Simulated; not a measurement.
Formation energies at 0 K from PBE (plane waves, PAW), against the elements in the same set-up, with no fitted corrections:

| phase | ΔH_f (eV/atom) |
|---|---|
| ScCo2, cubic Laves (MgCu2 type) | -0.355 |
| ScCo, CsCl type | -0.357 |

Question: Is Sc2Co, I4/mcm (Co on 4a, Sc on 8h) stable against these phases and the elements? Estimate its formation energy too.

Answer: The lowest competing mixture is 0.67 ScCo + 0.33 Sc (fractions of atoms) at -0.238 eV/atom. The ΔH_f of Sc2Co lies 18 meV/atom below that, so it is stable within this set. The full set behind this holds at least three quarters of the ordered compounds of these elements in the selection from the Crystallography Open Database that was checked; others could change the result.

Spin orders computed, not proven ground states: ScCo2, cubic Laves (MgCu2 type) ferrimagnetic. Standing as an ambient phase not checked: Sc2Co, I4/mcm (Co on 4a, Sc on 8h); ScCo2, cubic Laves (MgCu2 type); ScCo, CsCl type. Began spin-polarised and lost the moments: Sc2Co, I4/mcm (Co on 4a, Sc on 8h); ScCo, CsCl type. All cells were relaxed under the symmetry of their starts (and spin orders); stability against distortions was not tested throughout.

Potentials: the later of the program's two PAW sets.

Formation energies count from the lowest solids of the elements computed at the same level, not from gases.
